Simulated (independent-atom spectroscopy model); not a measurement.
## X-ray reflectivity of Sc / GaAs

Calculated: specular X-ray reflectivity by Parratt recursion with Névot-Croce roughness and Henke factors; no beam divergence or background; θ is the grazing angle of incidence, not 2θ. Photon energy 8047.8 eV; layers from the top.

```tsv
layer	density (g/cm³)	thickness (nm)	roughness of its top (nm)
Sc	2.55	4.67	0.57
GaAs	5.32	substrate	0.87
```

```tsv
θ (°)	log₁₀ R
0.1	-0.02
0.15	-0.03
0.2	-0.05
0.25	-0.08
0.3	-0.17
0.35	-1.29
0.4	-2.07
0.45	-2.91
0.5	-4.62
0.55	-3.86
0.6	-3.36
0.65	-3.19
0.7	-3.14
0.75	-3.14
0.8	-3.19
0.85	-3.27
0.9	-3.37
0.95	-3.49
1	-3.64
1.05	-3.80
1.1	-3.98
1.15	-4.19
1.2	-4.42
1.25	-4.67
1.3	-4.93
1.35	-5.17
1.4	-5.34
1.45	-5.40
1.5	-5.40
1.55	-5.38
1.6	-5.38
1.65	-5.39
1.7	-5.43
1.75	-5.49
1.8	-5.57
1.85	-5.66
1.9	-5.77
1.95	-5.89
2	-6.02
2.05	-6.16
```

The reflectivity stays below one half from 0.35° on. Away from its ends the grid shows 2 minima deeper than 0.02 in log₁₀ R, and log₁₀ R is -6.2 at 2.05°.
